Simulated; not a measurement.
CsCl (rock salt, Fm-3m), a = 7.077 Å, b = 7.077 Å, c = 7.077 Å, α = 90.00°, β = 90.00°, γ = 90.00°; the cell used has 2 atoms.

Relaxed with PBE.

Task: Give the optical modes at the zone centre with their infrared and Raman activity from DFPT, DFT-PBE with PAW potentials.

Result: Transverse frequencies, without the LO–TO term; a row sums one degenerate level.

| ω (cm⁻¹) | degeneracy | IR ((D/Å)²/amu) | Raman (Å⁴/amu) | activity | symmetry |
|---|---|---|---|---|---|
| 86 | 3 | 3.83 | 0 | IR | T1u |

Task: How high does the top mode go among those that the LO–TO term moves?

Result: 143 cm⁻¹ for q along x.

The first step of the workflow began from a Materials Project structure, measured or hypothetical; the Crystallography Open Database files this formula in space group No. 225, but the cells were not matched. It is not the phase usual at ambient conditions (space group No. 221). The cell was relaxed with PBE under the symmetry of its start; phonons on a q-mesh show no instability. Scalar-relativistic: spin–orbit coupling is off unless named, which matters more the heavier the elements.

Potentials: the later of the program's two PAW sets.
